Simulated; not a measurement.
Y$_{2}$NO$_{2}$:
```xyz
5
Lattice="3.5252 0.0000 0.0000 -1.7626 3.0529 0.0000 0.0000 0.0000 36.0000" Properties=species:S:1:pos:R:3 pbc="T T F"
O      0.0000     2.0353    15.6974
Y      1.7626     1.0176    16.4221
N      0.0000     0.0000    17.9794
Y      0.0000     2.0353    19.4416
O      0.0000     0.0000    20.3026
```
The run is spin-polarised; directions of the spins, atom by atom: 0 0 ↑ 0 ↑ (about 0.72 μB on N and 0.28 μB on the last O; 0 marks moments below 0.1 μB).
The layer is periodic in x and y and isolated along z.

Relaxed with r²SCAN+D4. Independent particles, no excitons; A = (ω/c) L ε₂ for a thin sheet at normal incidence, 0.1 eV broadening.

Task: Tabulate the absorbance from r²SCAN+D4 in a plane-wave PAW code.

Result: 

| E (eV) | A xx (%) |
|---|---|
| 0.2 | 0.0 |
| 0.4 | 0.0 |
| 0.6 | 0.0 |
| 0.8 | 0.0 |
| 1.0 | 0.0 |
| 1.2 | 0.0 |
| 1.4 | 0.0 |
| 1.6 | 0.0 |
| 1.8 | 0.0 |
| 2.0 | 0.2 |
| 2.2 | 0.4 |
| 2.4 | 0.0 |
| 2.6 | 0.8 |
| 2.8 | 1.5 |
| 3.0 | 0.6 |
| 3.2 | 0.8 |
| 3.4 | 1.6 |
| 3.6 | 1.6 |
| 3.8 | 1.3 |
| 4.0 | 1.4 |
| 4.2 | 2.1 |
| 4.4 | 7.6 |
| 4.6 | 5.5 |
| 4.8 | 4.8 |
| 5.0 | 3.6 |
| 5.2 | 3.0 |
| 5.4 | 3.3 |
| 5.6 | 4.9 |
| 5.8 | 6.1 |
| 6.0 | 10.4 |
| 6.2 | 13.9 |
| 6.4 | 12.8 |
| 6.6 | 16.0 |
| 6.8 | 15.2 |
| 7.0 | 16.1 |
| 7.2 | 17.1 |
| 7.4 | 12.2 |
| 7.6 | 17.2 |
| 7.8 | 17.4 |
| 8.0 | 17.7 |

Space group P3m1 (M2XT2 MXene (mixed sites)-type). The layer was typed in or built on a layer type; whether it exists free-standing was not checked. The r²SCAN+D4 relaxation kept the symmetry of its start; its stability against distortions is not shown here. Spin order of the final state: ferromagnetic, chosen from 2 collinear starts compared on coarse meshes (ties went to the first, and starts can fall back to one state), not a proven ground state. Other orbital occupations within this spin state were not tried. No Hubbard U is applied.

Potentials: the later of the program's two PAW sets.
